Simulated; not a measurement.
Data:

PbTe (rock salt)

```
PbTe
1.0
    0.00000     6.37986     6.37986
    3.18993     0.00000     3.18993
    3.18993     3.18993     0.00000
Te Pb
2 2
Direct
  0.25000   0.50000   0.50000
  0.75000   0.50000   0.50000
  0.00000   0.00000   0.00000
  0.50000   0.00000   0.00000
```

A phonon eigenvector at L = (0.5, 0.0, 0.0) is frozen into this cell: atom i moves by Q times the vector below, so Q is the largest atomic displacement, in Å. The cell is held. (q is in reciprocal vectors of the primitive cell; the cell shown is doubled to hold the pattern.)

```csv
atom,x,y,z
Te1,-0.577,0.577,0.577
Te2,0.577,-0.577,-0.577
```

Atoms not listed stay in place.

These are LDA (plane waves to 420 eV, PAW, scalar-relativistic) values and carry that method's errors. k mesh 9×9×9 (Γ-centred), Fermi-Dirac smearing 0.05 eV. Energies are smeared free energies. PbTe was relaxed with its symmetry unable to fall. Spin-orbit coupling is left out, though Pb and Te are heavy. The relaxation of PbTe began in Pnma and ended in this group. The zero of ΔE is the undisplaced structure.

The scan covers Q from -0.180 to 0.180 Å in 13 points.

Question: Which space group does the distorted structure have?

Answer: R-3m (No. 166), lowered from Fm-3m.

Question: Is this a single well or a double well?

Answer: A single well with its minimum at or next to zero displacement.

Question: What is the energy change at Q = 0.180 Å?

Answer: 181.3 meV/cell.

Question: What harmonic wavenumber does the curvature at Q = 0 give?

Answer: 109 cm⁻¹.

(A displaced cell: forces are minus the slopes of the energy, force constants its curvatures, and phonons follow from these.)
